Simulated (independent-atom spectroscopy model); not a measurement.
**X-ray reflectivity of WSe₂ / Si**

Calculated: specular X-ray reflectivity by Parratt recursion with Névot-Croce roughness and Henke factors; no beam divergence or background; θ is the grazing angle of incidence, not 2θ. Photon energy 6930.3 eV; layers from the top.

```
layer  density (g/cm³)  thickness (nm)  roughness of its top (nm)
 WSe₂             8.48            5.49                       0.49
   Si             2.33       substrate                       0.47
```

```
θ (°)  log₁₀ R
  0.1    -0.02
 0.15    -0.03
  0.2    -0.04
 0.25    -0.07
  0.3    -0.22
 0.35    -0.34
  0.4    -0.47
 0.45    -0.60
  0.5    -0.75
 0.55    -0.91
  0.6    -1.08
 0.65    -1.26
  0.7    -1.47
 0.75    -1.69
  0.8    -1.94
 0.85    -2.23
  0.9    -2.57
 0.95    -2.99
    1    -3.46
 1.05    -3.68
  1.1    -3.47
 1.15    -3.25
  1.2    -3.11
 1.25    -3.04
  1.3    -3.01
 1.35    -3.01
  1.4    -3.05
 1.45    -3.11
  1.5    -3.20
 1.55    -3.31
  1.6    -3.44
 1.65    -3.61
  1.7    -3.81
 1.75    -4.06
  1.8    -4.37
 1.85    -4.77
  1.9    -5.20
 1.95    -5.24
    2    -4.96
 2.05    -4.72
```

The reflectivity stays below one half from 0.35° on. Away from its ends the grid shows 2 minima deeper than 0.02 in log₁₀ R, and log₁₀ R is -4.7 at 2.05°.
